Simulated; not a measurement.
ZrN (rock salt)

```
CELL_PARAMETERS angstrom
      0.00000     2.29761     2.29761
      2.29761     0.00000     2.29761
      2.29761     2.29761     0.00000
ATOMIC_POSITIONS crystal
  N  0.00000 0.00000 0.00000
  Zr 0.50000 0.50000 0.50000
```

In this cell atom 1 (N, nearest neighbour Zr at 2.298 Å; its periodic images, 3.2 Å or more away, move with it) is moved by s along Cartesian [110], unit vector (0.707, 0.707, 0.000); all other atoms and the cell stay fixed.

Level of theory: PBE (plane waves to 420 eV, PAW, scalar-relativistic). k mesh 14×14×14 (Γ-centred), Fermi-Dirac smearing 0.05 eV. Energies are smeared free energies. With partly filled bands, energies and forces of such displacements shift with the k mesh and the smearing. The PAW data are the program's earlier set. ZrN is run without spin polarisation. ZrN was relaxed with its symmetry unable to fall. ΔE is measured from the undisplaced structure. The last digit holds for this mesh only.

```csv
s (Å),ΔE (meV/cell)
-0.230,261.1
-0.184,167.5
-0.138,94.8
-0.092,42.4
-0.046,10.7
0.000,0.0
0.046,10.7
0.092,42.4
0.138,94.8
0.184,167.5
0.230,261.1
```

Question: What force constant k = d²E/ds² at s = 0 does the table give?

Answer: 10 eV/Å². It is the second difference of the nearest points, corrected with the next pair.

Question: With k = 10.11 eV/Å² from the forces, is the well harmonic out to s = 0.230 Å?

Answer: ½ks² = 267 meV/cell against the computed 261 meV/cell, so the well is close to harmonic there.

(A displaced cell: forces are minus the slopes of the energy, force constants its curvatures, and phonons follow from these.)
